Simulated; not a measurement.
Screening note. Relaxing one composition in several structure types shows which are competitive, which pressure would favour, and how volume and gap change with structure.

The reference row is YbSi2, C49 type, Cmcm. The reference is the lowest phase computed, which need not be the stable form in nature.

Levels of theory: energy: PBE, total energy at 0 K with the change to a 700 eV cutoff added (comparable within one formula alone); volume per atom: PBE, relaxed cell; gap: PBE; bulk modulus: PBE, equation-of-state fit.

Started from generated or typed cells, with no claim that the phase is known: YbSi2, fluorite; YbSi2, C49 type, Cmcm; YbSi2, MoSi2 or CaC2 type; YbSi2, Al2Cu type, P4/mmm. Open 4f shells can settle above the lowest state: YbSi2, fluorite, YbSi2, C49 type, Cmcm, YbSi2, MoSi2 or CaC2 type, YbSi2, Al2Cu type, P4/mmm. The P4/mmm cell is named after the Al2Cu type but is not that structure, which has space group I4/mcm: it is a more symmetric three-atom cell. No gap (0.00) means none at this level, which can close a small real gap. Spin–orbit coupling is left out unless named.

The figures follow from the printed values by these rules: ΔE = E − E_ref; ΔV = V − V_ref; temperature scale ΔE/k_B = 11.605 K/meV × ΔE.

| crystal | E (eV/atom) | V (Å³/atom) | gap (eV) | B₀ (GPa) | ΔE (meV/atom) | ΔV (Å³/atom) | ΔE/k_B (K) |
|---|---|---|---|---|---|---|---|
| YbSi2, fluorite | −5022.010 | 22.46 | 0.00 | 51.1 | 274.5 | 2.48 | 3200 |
| YbSi2, C49 type, Cmcm, reference | −5022.509 | 19.98 | 0.00 | – | 0.0 | 0.00 | 0 |
| YbSi2, MoSi2 or CaC2 type | −5022.462 | 18.90 | 0.00 | 69.3 | 47.0 | −1.08 | 550 |
| YbSi2, Al2Cu type, P4/mmm | −5022.398 | 20.79 | 0.00 | 66.1 | 111.0 | 0.81 | 1300 |

Task: Check the column «ΔE (meV/atom)» against the rules: one row is wrong, and what depends on it inherits the slip. Find and correct it.

Result: The row of YbSi2, fluorite shows 274.5. From its own inputs, ΔE = 1000 × (−5022.010 − (−5022.509)) = 499.0 meV/atom. Carried on: ΔE/k_B: 11.605 × 499.0 = 5800 K. The other rows agree with the rules.

With the correction: In order of ΔE, lowest first: YbSi2, C49 type, Cmcm (0.0 ± 5.0), YbSi2, MoSi2 or CaC2 type (47.0 ± 5.0), YbSi2, Al2Cu type, P4/mmm (111.0 ± 5.0), YbSi2, fluorite (499.0 ± 5.0). The ± follows from allowances picked for this note (energy 0.004 eV/atom, 3 meV/atom on the figure itself), carried to first order and added in quadrature, each row's own inputs moving alone; ≈ joins neighbours closer than their two ± added in quadrature.

Vibrational free energy is left out, and phases that were not computed could lie lower. Rows are a sample of the computed phases of this formula. Limits of the draw: a spread of over 30 meV/atom, none over 0.9 eV/atom above the reference, within 8 meV/atom of the lowest or within 3 meV/atom of a neighbour. As a rule kept out of such tables: open-shell compounds run without a Hubbard term, cells found unstable in the tests at hand, cells close to a higher symmetry, and runs set to a pressure or over 12 % in volume from the crystal's fullest run. A dash marks a value that is not given here.
